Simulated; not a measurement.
A starting guess for In2O3:

```
CELL_PARAMETERS angstrom
      3.49241     0.00000     0.00000
     -1.74620     3.02451     0.00000
      0.00000     0.00000     5.44170
ATOMIC_POSITIONS crystal
  In 0.33333 0.66667 0.24670
  In 0.66667 0.33333 0.75330
  O  0.00000 0.00000 0.00000
  O  0.33333 0.66667 0.64700
  O  0.66667 0.33333 0.35300
```

**Question.** What pressure and largest force component does plane-wave PAW PBEsol find here?

**Answer.** 10.1 GPa and 0.74 eV/Å.

**Question.** Cell and atoms are relaxed under the start's symmetry. What changes?

**Answer.** The volume grows by 7.3 % and the energy changes by -60 meV/atom; space group P-3m1. Structure at the end of this first relaxation, on a coarse k-mesh:
```
CELL_PARAMETERS angstrom
      3.41992     0.00000     0.00000
     -1.70996     2.96174     0.00000
      0.00000     0.00000     6.08823
ATOMIC_POSITIONS crystal
  In 0.33333 0.66667 0.23636
  In 0.66667 0.33333 0.76364
  O  0.00000 0.00000 0.00000
  O  0.33333 0.66667 0.65332
  O  0.66667 0.33333 0.34668
```

The cell is a constructed one: a structure type filled with these elements; neither database checked (COD, Materials Project) lists it. It is not the phase usual at ambient conditions (space group No. 206). The PBEsol (later HSE06) relaxation kept the symmetry of its start; whether a distortion lowers the energy is not shown.

Potentials: the later of the program's two PAW sets.
